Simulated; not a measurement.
## RaS (zincblende structure), explained

Level of theory: DFT, LDA, scalar-relativistic, no spin polarisation; plane waves to 600 eV with PAW datasets, Γ-centred 8×8×8 mesh, 0.05 eV Gaussian smearing. The datasets are the program's generated set soft_2.

This is a trial structure: the heavier alkaline earths' oxides and chalcogenides take the rock-salt structure.

The relaxed structure (symmetry read at 0.01 Å). The structure is cubic, space group F-43m (No. 216). Conventional cell: a = 7.070 Å, b = 7.070 Å, c = 7.070 Å, α = 90.00°, β = 90.00°, γ = 90.00°. Ra (site symmetry -43m) is surrounded by 4 S at 3.06 Å. Around S (site symmetry -43m) lie 4 Ra at 3.06 Å. (Neighbours are counted to 15 % beyond the shortest distance.)

Task: Should it be a metal or an insulator?

Result: Formal charges Ra²⁺, S²⁻ balance and leave closed shells on every ion, so a band insulator is expected, and the gap is 1.90 eV.

Task: What kind of gap is it?

Result: It is indirect: 1.90 eV, against 2.77 eV for the smallest direct gap. Within 0.6 eV of the edges the projected states are 95 % S 3p at the top of the valence band and 76 % Ra 7s at the bottom of the conduction band. The lowest excitation takes an electron from S back to Ra, as in polar semiconductors.

Task: How stiff is it, in energy terms?

Result: B0·V0 = 29.6 GPa × 44.15 Å³ = 8.16 eV/atom sets the scale: near the minimum ΔE ≈ ½ B0 V0 x², with x = V/V0 − 1, and a pressure of 0.30 GPa squeezes the volume by about 1 %. At the ends of the curve: x = −4.0 % predicts 6.4 meV/atom and the run gives 6.9; x = +4.0 % predicts 6.6 meV/atom and the run gives 6.2. The lopsidedness is anharmonic: atoms resist being pushed together more than being pulled apart.

Task: Which Debye temperature follows from the elastic moduli?

Result: K = 30 GPa and G = 2.9 GPa (Hill). With a density of 4.851 g/cm³ (mean mass 129.0 u, 44.17 Å³/atom), K = 29.56 and G = 2.88 GPa from the unrounded constants, v_l = √((K + 4G/3)/ρ) = 2620 m/s and v_t = √(G/ρ) = 770 m/s. The mean [(1/v_l³ + 2/v_t³)/3]^(−1/3) is 880 m/s, and θ_D = (ħ/k_B)(6π²/V)^(1/3) v_m ≈ 74 K, with V the volume an atom.

All results together:

- Volume: 44.17 Å³/atom
- Band gap: 1.90 eV
- Smallest direct gap: 2.77 eV
- Formation energy from the elements (0 K, uncorrected): -1.71 eV/atom
- Bulk modulus (Birch–Murnaghan): 30 GPa
- Pressure derivative B0′: 4.0
- Shear modulus (Hill): 2.9 GPa
- Young's modulus: 8.4 GPa
- Poisson's ratio: 0.45
- Elastically stable: barely (least eigenvalue 2.0 GPa), so the shear moduli are uncertain

Semilocal functionals underestimate band gaps, commonly by a third or more. No spin–orbit coupling, a notable omission for heavy elements.

Wall time of the runs with 2 atoms in the input, where recorded: LDA single point (5 runs), 3.5 to 13 s each; LDA elastic-constant run, 75 s. They ran on 4 threads (processor not recorded). The times give a sense of scale, and aren't a controlled comparison. The program was a development build.
